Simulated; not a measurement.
Given:

MgTe:
```
CELL_PARAMETERS angstrom
      5.53692     0.00000     0.00000
      0.00000     5.53692     0.00000
      0.00000     0.00000     4.18520
ATOMIC_POSITIONS crystal
  Mg 0.50000 0.00000 0.16438
  Mg 0.00000 0.50000 0.83562
  Te 0.00000 0.00000 0.00000
  Te 0.50000 0.50000 0.00000
```

This is the PBE+D3(BJ)-relaxed structure.

All from the unnamed program at the PBE+D3(BJ) level (PAW), unless another level is named. Estimate the electronic character.

metallic (no gap).

Predict the formation energy from the elements (no fitted shifts).

-0.35 eV/atom.

Give the density of states at the Fermi level.

0.15 states/eV per atom (mean over ±0.08 eV).

Space group P4/nmm. A made-up cell: these elements were put on the sites of a structure type; neither database checked (COD, Materials Project) lists it. COD files the formula under space group No. 186. Its standing as an ambient phase is unchecked. The cell was relaxed with PBE+D3(BJ) under the symmetry of its start; whether a distortion lowers the energy is not shown. The references are the lowest solids computed at this level, not always the standard phases. Spin–orbit coupling is left out wherever it is not named.

Potentials: the earlier of the program's two PAW sets.
